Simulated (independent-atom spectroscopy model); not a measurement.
# X-ray reflectivity of TiO₂ / MoSe₂ / SiC

Calculated: specular X-ray reflectivity by Parratt recursion with Névot-Croce roughness and Henke factors; no beam divergence or background; θ is the grazing angle of incidence, not 2θ. Photon energy 8047.8 eV; layers from the top.

```csv
layer,density (g/cm³),thickness (nm),roughness of its top (nm)
TiO₂,3.63,7.8,0.65
MoSe₂,5.94,7.7,0.53
SiC,3.21,substrate,0.23
```

(θ (°), log₁₀ R): (0.100, -0.02), (0.150, -0.03), (0.200, -0.04), (0.250, -0.07), (0.300, -0.30), (0.350, -0.87), (0.400, -2.23), (0.450, -1.87), (0.500, -1.70), (0.550, -1.90), (0.600, -2.36), (0.650, -2.89), (0.700, -2.79), (0.750, -2.70), (0.800, -2.88), (0.850, -3.40), (0.900, -4.75), (0.950, -3.69), (1.000, -3.33), (1.050, -3.33), (1.100, -3.59), (1.150, -4.16), (1.200, -4.54), (1.250, -4.11), (1.300, -3.96), (1.350, -4.09), (1.400, -4.52), (1.450, -5.12), (1.500, -4.69), (1.550, -4.40), (1.600, -4.40), (1.650, -4.65), (1.700, -5.30), (1.750, -6.79), (1.800, -5.26), (1.850, -4.96), (1.900, -4.98), (1.950, -5.21), (2.000, -5.49), (2.050, -5.43), (2.100, -5.26), (2.150, -5.25), (2.200, -5.43), (2.250, -5.84), (2.300, -6.36), (2.350, -6.06), (2.400, -5.78), (2.450, -5.72), (2.500, -5.80), (2.550, -5.93)

The reflectivity stays below one half from 0.35° on. Away from its ends the grid shows 8 minima deeper than 0.02 in log₁₀ R, and log₁₀ R is -5.9 at 2.55°.
